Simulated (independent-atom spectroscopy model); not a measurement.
BaP₃: photoelectron survey

Material: BaP₃, density 3.789 g/cm³ (from a DFT-relaxed cell). Simulated survey. Each area is atoms × Dirac-Hartree-Slater cross section × dipole angular factor (unpolarised light) × TPP-2M mean free path, with flat transmission and tabulated elemental binding energies, so there are no chemical shifts. The TPP-2M gap parameter is set to 0, which shortens the paths if the solid is an insulator. The tabulated P 2p energy lies about 5 eV above that of elemental phosphorus, near the values of phosphates. Listed are full shells bound by more than 14 eV, with kinetic energy above 150 eV and area above 1 % of the strongest (a doublet is listed only if both partners pass the cuts on binding and kinetic energy, and then whole if its stronger partner passes 1 %); Auger lines and the 2s levels of N, O and F are left out, and shallow levels are bands in real solids.

Input settings:

```yaml
task: "xps"
elements: ["Ba", "P"]
counts: [1, 3]
density: 3.789   # g/cm^3
photon_energy: 1486.7   # eV
source_analyser_angle: 54.7   # deg
valence_electrons: 17
tpp_gap_parameter: 0.0   # eV
```

Conditions: photon energy 1486.7 eV, 54.7° between source and analyser.

| binding energy (eV) | assignment | relative intensity |
| --- | --- | --- |
| 14.8 | Ba 5p3/2 | 2.8 |
| 16.2 | P 3s | 2.3 |
| 17.0 | Ba 5p1/2 | 1.4 |
| 30.3 | Ba 5s | 1.4 |
| 89.9 | Ba 4d5/2 | 22.9 |
| 92.6 | Ba 4d3/2 | 15.9 |
| 135.3 | P 2p3/2 | 15.4 |
| 136.2 | P 2p1/2 | 7.8 |
| 178.6 | Ba 4p3/2 | 17.2 |
| 189.3 | P 2s | 22.4 |
| 192.0 | Ba 4p1/2 | 8.4 |
| 253.5 | Ba 4s | 6.8 |
| 780.5 | Ba 3d5/2 | 100.0 |
| 795.7 | Ba 3d3/2 | 68.0 |
| 1063.0 | Ba 3p3/2 | 32.6 |
| 1137.0 | Ba 3p1/2 | 13.1 |
| 1293.0 | Ba 3s | 6.5 |

Question: How do the shares of the listed intensity compare with the atomic fractions?

Answer: Ba: 86.1 % of the intensity, 25.0 % of the atoms; P: 13.9 % of the intensity, 75.0 % of the atoms. Subshell cross sections and mean free paths differ from peak to peak.
